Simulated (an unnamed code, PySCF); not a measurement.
**Question.** Name substances whose values fall in all of these windows: dipole moment 0.11 to 0.16 D (M06-2X/def2-TZVPD, PySCF); atomisation energy De 250 to 340 kJ/mol (CCSD(T)/CBS(def2-TZVPPD,def2-QZVPPD), the unnamed code).

**Answer.** One answer among several that fit: 

```
substance                           dipole moment  atomisation energy De                                                                                                                 conditions
----------------------------------  -------------  ---------------------  -------------------------------------------------------------------------------------------------------------------------
HTe (SMILES [TeH], multiplicity 2)         0.14 D           285.6 kJ/mol  gas phase, geometry PBE0-D3(BJ)/def2-TZVPD; geometry B3LYP-D3(BJ)/def2-TZVP (unnamed code). Frozen core, no spin-orbit coupling
```

Stability and synthesis are not judged here.
